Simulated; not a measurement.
An input for a plane-wave PAW code:

```yaml
crystal:
  lattice:
    - [2.4039355921, 1.3879128612, 3.9227679078]
    - [-2.4039355921, 1.3879128612, 3.9227679078]
    - [0.0, -2.7758257224, 3.9227679078]
  atoms:
    - { symbol: Ac, position: [0.5, 0.5, 0.5] }
    - { symbol: Bi, position: [0.0, 0.0, 0.0] }
basis:
  ecutwfc: 600
  ecutrho_ratio: 5
kpoints:
  mp_grid: { grid: [8, 8, 8] }
  band_path:
    path:
      - [[0.0, 0.0, 0.0], [0.5, 0.5, 0.5], [0.74987919, 0.25012081, 0.5]]
      - [[0.5, -0.25012081, 0.25012081], [0.5, 0.0, 0.0], [0.0, 0.0, 0.0], [0.37506041, -0.37506041, 0.0]]
      - [[0.62493959, 0.0, 0.37506041], [0.5, 0.0, 0.5], [0.0, 0.0, 0.0]]
    npoints: 14
hamiltonian:
  xc: pbesol
scf:
  occupations: { method: gaussian, width: 0.05 }
output:
  forces: true
  stress: true
  eigenvalues: true
  populations: true
  hubbard: { sites: [{ species: Ac, l: f }] }
  dos: { projected: true, de: 0.02, nscf_kmesh: { grid: [12, 12, 12] } }
  bader: false
```

This is a trial structure made by placing the elements on a prototype's sites, so it needn't be the stable form.

**Question.** What will the run give?

**Answer.** Pressure 0.0 GPa, gap on the mesh zero (metallic) (PBEsol, scalar-relativistic).

The output:

```
Pseudopotentials: kind: paw
Pseudopotential: Ac, paw, valence charge 21, recommended cutoff 590 eV (normal), Ac.paw
Pseudopotential: Bi, paw, valence charge 15, recommended cutoff 420 eV (normal), Bi.paw
Crystal: 2 atoms, lattice volume = 78.529 Å³
Basis set: ecut = 600 eV, 2685 PW (Γ), exchange–correlation on 90×90×90 points (8 copies of the dense FFT grid, shifted against one another)
Bands: 22, of which v1, the nominal top of the filled ones, is band 18 counted from 1 (17 counted from 0)
Symmetry: 12 space group operations
Space group: R-3m (ITA 166), of the structure as read, at distance tolerance 4.3e-5 Å
k-points: 65 of 512
Initial density: superposition of atomic densities (chi_scale 0.1, normalization cell, long waves kept (reshape's long-wave potential 0.00 eV rms))
Initial wavefunctions: pseudopotential atomic-orbital guess
Functional: x = pbesol(κ = 0.804, μ = 0.12346), c = pbesol(β = 0.046)
```

SCF trace (energy estimate counted from the last row):
```
iteration   ΔE (eV)  density residual (eV)
        1    -0.734                 1.94e0
        2    -0.195                5.50e-1
        3    -0.005                2.51e-2
        4  -4.4e-04                3.20e-3
        5   7.7e-05                1.38e-4
        6   9.2e-05                2.05e-5
        7   1.0e-06                6.84e-7
        8     0.000                2.79e-8
```

```
SCF 1 converged in 8 iterations: F = -28102.418928 eV  dr2 = 2.79e-8
NSCF: frozen V_eff on 101 k-points
NSCF: frozen V_eff on 189 k-points
SCF converged after 8 iterations
Free energy (F): -28102.418928 eV
E sigma→0 (E₀):  -28102.418552 eV
Entropy (-TS):   -0.000753 eV (-0.376 meV/atom)
Fermi energy:    10.976911 eV
--- Forces (eV/Å), atoms counted from 1 ---
  atom   1  Ac     0.00000000     0.00000000     0.00000000
  atom   2  Bi     0.00000000     0.00000000     0.00000000
--- Stress (GPa, compression-positive) ---
        0.029242       0.000000       0.000000
        0.000000       0.029242       0.000000
        0.000000       0.000000       0.051201
  P = ⅓ Tr σ = 0.0366 GPa (0.366 kbar)
--- Löwdin populations: 2 sites ---
  site symbol       q [e]
     0     Ac     20.8317
     1     Bi     15.1437
--- Occupation matrices: 1 shell (Löwdin-built; ε = 2.00e-2, provisional) ---
  Ac0 f_5F -      Tr n = 0.1841  λ = 0.008 0.023 0.023 0.023 0.035 0.035 0.035
```

Absolute energies hang on the potentials; compare differences alone.

Spin–orbit coupling, which matters for such heavy elements, is left out.

Time and hardware: the PBEsol single point behind this (2 atoms in its input) took 15 s of wall time on 4 threads (processor not recorded). The program was a development build.
